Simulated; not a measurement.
The relaxed structure here is a generated cell of Ge2Sb2Te5: the first start was made by a random draw of sites in a space group, and the end was not matched to a known phase here, so it may be hypothetical. Known forms of Ge2Sb2Te5 include space group No. 164.

One stationary structure of Ge2Sb2Te5. Space group P6/mmm (No. 191). All values below come from r2SCAN (plane waves to 500 eV, PAW, scalar-relativistic).

```cif
data_Ge2Sb2Te5
_chemical_formula_sum 'Ge2 Sb2 Te5'
_space_group_name_H-M_alt 'P 1'
_space_group_IT_number 1
_cell_length_a 9.29304
_cell_length_b 9.29304
_cell_length_c 5.41571
_cell_angle_alpha 90.000
_cell_angle_beta 90.000
_cell_angle_gamma 120.000
loop_
_space_group_symop_operation_xyz
  'x, y, z'
loop_
_atom_site_label
_atom_site_type_symbol
_atom_site_fract_x
_atom_site_fract_y
_atom_site_fract_z
_atom_site_occupancy
Ge1 Ge 0.33333 0.66667 0.00000 1
Ge2 Ge 0.66667 0.33333 0.00000 1
Sb1 Sb 0.33333 0.66667 0.50000 1
Sb2 Sb 0.66667 0.33333 0.50000 1
Te1 Te 0.50000 0.00000 0.00000 1
Te2 Te 0.00000 0.50000 0.00000 1
Te3 Te 0.50000 0.50000 0.00000 1
Te4 Te 0.00000 0.00000 0.75014 1
Te5 Te 0.00000 0.00000 0.24986 1
```

```json
{
 "volume_per_atom": "45.00 Å³",
 "density": "4.21 g/cm³",
 "band_gap": "no gap (metallic)",
 "Density of states at the Fermi level": "about 0.87 states/eV/atom (0.05 eV Fermi–Dirac broadening, 6×6×9 k-mesh)",
 "shortest_distances": "Ge–Te 2.68 Å; Te–Te 2.71 Å; Ge–Sb 2.71 Å",
 "k-mesh": "6×6×9"
}
```

Band energies at high-symmetry points (eV from the Fermi level; labels of this space group; no spin-orbit coupling), from −5 eV up to 4.9 eV:

| point | energies |
|---|---|
| Γ | -4.71 -4.60 -4.60 -4.14 -2.86 -2.86 -1.23 -1.23 -1.05 -1.05 -0.89 -0.89 -0.56 0.28 0.53 0.53 0.79 0.79 1.81 1.81 2.31 4.10 |
| M | -4.56 -4.50 -4.37 -2.91 -2.80 -2.55 -2.34 -1.60 -1.23 -0.88 -0.74 -0.42 -0.27 -0.24 0.38 0.40 0.53 0.82 0.86 2.42 4.29 4.82 |
| K | -4.47 -4.47 -4.46 -2.81 -2.81 -2.28 -2.28 -2.10 -1.23 -0.61 -0.61 -0.51 -0.51 -0.22 0.37 0.37 0.49 0.84 0.84 2.52 4.63 4.84 4.84 |
| A | -4.30 -4.30 -2.67 -2.67 -1.83 -1.83 -1.53 -1.53 -1.14 -0.65 -0.65 -0.54 -0.54 -0.50 0.48 0.50 0.67 1.16 1.16 1.39 1.39 1.86 2.14 2.34 3.51 |
| L | -4.21 -2.72 -2.57 -2.36 -2.06 -2.00 -1.89 -1.43 -1.41 -1.35 -0.91 -0.79 -0.57 -0.50 0.28 0.48 0.50 0.70 1.32 1.86 2.02 2.17 2.36 2.44 4.28 |
| H | -4.17 -2.69 -2.22 -2.22 -2.16 -2.16 -1.74 -1.53 -1.53 -1.36 -1.36 -0.57 -0.57 -0.54 0.48 0.50 0.50 0.50 1.25 1.93 1.93 2.41 2.41 2.41 4.51 |

Te4 and Te5 form straight, almost evenly spaced chains along c (Te–Te 2.71 Å). The run was not spin-polarised.

The run could not lose the symmetry of its start, so the end can be a saddle point.
